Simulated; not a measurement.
Profile along the Mo–Mo line in Mo3Ge (A15, Cr3Si type)

Mo$_{3}$Ge (A15, Cr3Si type)

```
Mo3Ge
1.0
    4.87792     0.00000     0.00000
    0.00000     4.87792     0.00000
    0.00000     0.00000     4.87792
Ge Mo
2 6
Cartesian
  0.00000   0.00000   0.00000
  2.43896   2.43896   2.43896
  1.21948   0.00000   2.43896
  3.65844   0.00000   2.43896
  2.43896   3.65844   0.00000
  2.43896   1.21948   0.00000
  0.00000   2.43896   3.65844
  0.00000   2.43896   1.21948
```

Fields along a shortest Mo–Mo line of a {100} plane (2.44 Å), from Mo to Mo, interpolated on the slice's grid (step about 0.2 Å). Method: LDA (plane waves to 420 eV, PAW, scalar-relativistic). k mesh 10×10×10. These are valence fields of a PAW run, semicore shells included where kept as valence: close to a nucleus they are smooth pseudo fields. Mo3Ge is run without spin polarisation. Mo3Ge was relaxed with its symmetry unable to fall. This structure of Mo3Ge comes from the Materials Project and wasn't matched to a measured cell, so whether it has been observed is unchecked.

| distance from Mo (Å) | valence electron density (e/Å³) | electron localisation function |
|---|---|---|
| 0.00 | 6.38 | x |
| 0.12 | 6.49 | x |
| 0.24 | 6.58 | x |
| 0.37 | 6.25 | x |
| 0.49 | 5.25 | x |
| 0.61 | 3.88 | 0.74 |
| 0.73 | 2.51 | 0.66 |
| 0.85 | 1.50 | 0.53 |
| 0.98 | 0.94 | 0.40 |
| 1.10 | 0.70 | 0.33 |
| 1.22 | 0.65 | 0.32 |
| 1.34 | 0.70 | 0.33 |
| 1.46 | 0.94 | 0.40 |
| 1.59 | 1.50 | 0.53 |
| 1.71 | 2.51 | 0.66 |
| 1.83 | 3.88 | 0.74 |
| 1.95 | 5.25 | x |
| 2.07 | 6.25 | x |
| 2.20 | 6.58 | x |
| 2.32 | 6.49 | x |
| 2.44 | 6.38 | x |

x: too close to a nucleus for the ELF to mean much.

Density on the Mo–Mo line (2.44 Å) at its midpoint: 0.65 e/Å³. ELF at that point: 0.32.
